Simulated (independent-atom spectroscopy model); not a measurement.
X-ray reflectivity of Al / VO₂ / Nb / Fe / GaN

Model calculation of the specular X-ray reflectivity by Parratt recursion with Névot-Croce roughness and Henke factors; no beam divergence or background; θ is the grazing angle of incidence, not 2θ. Photon energy 6930.3 eV; layers from the top.

```csv
layer,density (g/cm³),thickness (nm),roughness of its top (nm)
Al,2.65,15.6,0.24
VO₂,4.19,42.7,0.39
Nb,8.37,3.13,0.15
Fe,7.01,18.2,0.59
GaN,6.15,substrate,0.46
```

```tsv
θ (°)	log₁₀ R
0.06	0.00
0.07	-0.01
0.08	-0.01
0.09	-0.01
0.1	-0.01
0.11	-0.01
0.12	-0.01
0.13	-0.01
0.14	-0.01
0.15	-0.01
0.16	-0.02
0.17	-0.02
0.18	-0.02
0.19	-0.02
0.2	-0.02
0.21	-0.03
0.22	-0.03
0.23	-0.03
0.24	-0.04
0.25	-0.04
0.26	-0.05
0.27	-0.06
0.28	-0.08
0.29	-0.11
0.3	-0.17
0.31	-0.27
0.32	-0.51
0.33	-1.00
0.34	-1.54
0.35	-1.93
0.36	-1.08
0.37	-0.75
0.38	-0.85
0.39	-1.76
0.4	-1.37
0.41	-0.85
0.42	-0.82
0.43	-1.01
0.44	-1.44
0.45	-2.18
0.46	-1.94
0.47	-1.48
0.48	-1.29
0.49	-1.30
0.5	-1.47
0.51	-1.90
0.52	-2.77
0.53	-2.41
0.54	-1.94
0.55	-1.81
```

The reflectivity stays below one half from 0.32° on. Away from its ends the grid shows 4 minima deeper than 0.02 in log₁₀ R, and log₁₀ R is -1.8 at 0.55°.
